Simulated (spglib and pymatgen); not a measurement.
**ZnS structure problem**

```yaml
crystal:
  lattice:
    - [3.80847, 0.00000, 0.00000]
    - [-1.90424, 3.29823, 0.00000]
    - [0.00000, 0.00000, 31.13635]
  atoms:
    - { symbol: Zn, position: [0.00000, 0.00000, 0.60000] }
    - { symbol: Zn, position: [0.66667, 0.33333, 0.20010] }
    - { symbol: Zn, position: [0.66667, 0.33333, 0.80000] }
    - { symbol: Zn, position: [0.33333, 0.66667, 0.69990] }
    - { symbol: Zn, position: [0.00000, 0.00000, 0.30000] }
    - { symbol: Zn, position: [0.00000, 0.00000, 0.00000] }
    - { symbol: Zn, position: [0.33333, 0.66667, 0.90010] }
    - { symbol: Zn, position: [0.66667, 0.33333, 0.50000] }
    - { symbol: Zn, position: [0.33333, 0.66667, 0.10010] }
    - { symbol: Zn, position: [0.33333, 0.66667, 0.40000] }
    - { symbol: S, position: [0.00000, 0.00000, 0.07510] }
    - { symbol: S, position: [0.00000, 0.00000, 0.67490] }
    - { symbol: S, position: [0.33333, 0.66667, 0.97490] }
    - { symbol: S, position: [0.33333, 0.66667, 0.47500] }
    - { symbol: S, position: [0.66667, 0.33333, 0.57500] }
    - { symbol: S, position: [0.33333, 0.66667, 0.77490] }
    - { symbol: S, position: [0.66667, 0.33333, 0.27500] }
    - { symbol: S, position: [0.33333, 0.66667, 0.17500] }
    - { symbol: S, position: [0.00000, 0.00000, 0.37500] }
    - { symbol: S, position: [0.66667, 0.33333, 0.87500] }
```

Problem. Compute the reciprocal basis b1, b2, b3 (a_i·b_j = 2π δ_ij).

Solution. rows in 1/Å:
```
1.6498  0.9525  0.0000
0.0000  1.9050  0.0000
0.0000  0.0000  0.2018
```

Zone volume 0.6342 Å⁻³.

Problem. Reduce the Γ-centred 7×7×1 Monkhorst–Pack mesh by symmetry and time reversal: how many points are left?

Solution. 8 of 49.

Coordinates from mp-557308 of the Materials Project (computed, not measured). Worked out with spglib and pymatgen to 0.01 Å.
